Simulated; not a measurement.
In r²SCAN (plane waves, PAW), CdS in the rock salt structure (Fm-3m) relaxes to a = 5.453 Å. Cd has 6 nearest neighbours from 2.73 Å (octahedral); S has 6 nearest neighbours from 2.73 Å (octahedral). Against the elements it lies at -0.73 eV/atom, with no fitted shifts.

It is gapped at this level: 0.75 eV (indirect). The electron mass is 0.19, 0.19, 0.40 mₑ (principal values).

An equation-of-state fit gives a bulk modulus of 82.3 GPa. The relaxed-ion elastic constants in GPa are C11 = 137, C12 = 55.2, C44 = 37.3. The elastic constants imply a Debye temperature near 312 K.

This is a known high-pressure phase of the composition, computed here at zero pressure and temperature. The cell was relaxed with r²SCAN under the symmetry of its start; whether a distortion lowers the energy is not shown. The references are the lowest solids computed at this level, not always the standard phases. Spin–orbit coupling is left out wherever it is not named.

Potentials: the later of the program's two PAW sets.
